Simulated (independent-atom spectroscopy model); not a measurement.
Simulated ion backscattering from a thin film (Rutherford cross sections with L'Ecuyer screening, mean atomic weights, no energy loss or resonances); ideal resolution, and atoms about as light as the ion give no peak. Conditions: 2 MeV ⁷Li ions, scattering angle 170°.

Question: Which composition gives this spectrum?

| energy (keV) | relative intensity |
| --- | --- |
| 140 | 0.61 |
| 1473 | 30.1 |
| 1715 | 100.0 |

In this model the signal per atom, relative to the largest, is 0.00304 for the peak at 140, 0.301 for the peak at 1473, 1.00 for the peak at 1715.

A. Zr₂Ta₃C₂
B. Zr₂Ta₃C
C. Zr₂Ta₃C₄
D. ZrTaC₂

Answer: D. Assignments: 140 C, 1473 Zr, 1715 Ta. Intensity over signal per atom gives C 0.61/0.00304 ≈ 200, Zr 30.1/0.301 ≈ 100, Ta 100.0/1.00 ≈ 100, in the ratio 2 : 1 : 1.
